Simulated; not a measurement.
In LDA (plane waves, PAW), La$_{3}$In in the Cu3Au type structure (Pm-3m) relaxes to a = 4.903 Å. In has 12 nearest neighbours from 3.47 Å (cuboctahedral). Against the elements it lies at -32 kJ/mol of atoms, with no fitted shifts.

Electronic character: metallic (no gap).

An equation-of-state fit gives a bulk modulus of 48.5 GPa. The relaxed-ion elastic constants in GPa are C11 = 71.1, C12 = 37.0, C44 = 30.4. The elastic constants imply a Debye temperature near 193 K. The highest mode at Γ lies at 108 cm⁻¹.

The workflow started from a Materials Project entry (that database holds measured and hypothetical structures alike); the Crystallography Open Database files this formula in space group No. 221, but the cells were not matched. Its standing as an ambient phase is unchecked. The cell was relaxed with LDA under the symmetry of its start; of distortions, only those at the zone centre were tested. As this level gives no gap, shear constants depend on the k-mesh and smearing (Fermi–Dirac, 0.1 eV here). As this level gives no gap, phonon frequencies hold no LO–TO term and depend on the k-mesh and smearing (Fermi–Dirac, 0.1 eV here). The references are the lowest solids computed at this level, not always the standard phases. Spin–orbit coupling is left out wherever it is not named.

Potentials: the later of the program's two PAW sets.
